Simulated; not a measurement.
A: BeSe (zinc blende), a = b = c = 5.1618 Å, α = β = γ = 90.00°
B: Rh (fcc, Cu type), a = 3.8000 Å, b = 3.8000 Å, c = 3.8000 Å, α = 90.00°, β = 90.00°, γ = 90.00°
C: BN (zinc blende), a = b = c = 3.6097 Å, α = β = γ = 90.00°

Scan: energy against volume (even scaling of the relaxed cell, symmetry kept). All come from one method, each on a k mesh of its own. All were relaxed with their symmetry unable to fall. Rh is run without spin polarisation.

Problem. Rank these by bulk modulus (fitted) (highest first), as r2SCAN (plane waves to 500 eV, PAW, scalar-relativistic) gives it.

Solution. C (391 GPa), B (282 GPa), A (79.7 GPa)

(Under strain, the slope of the energy per volume gives the stress and its curvature an elastic modulus.)
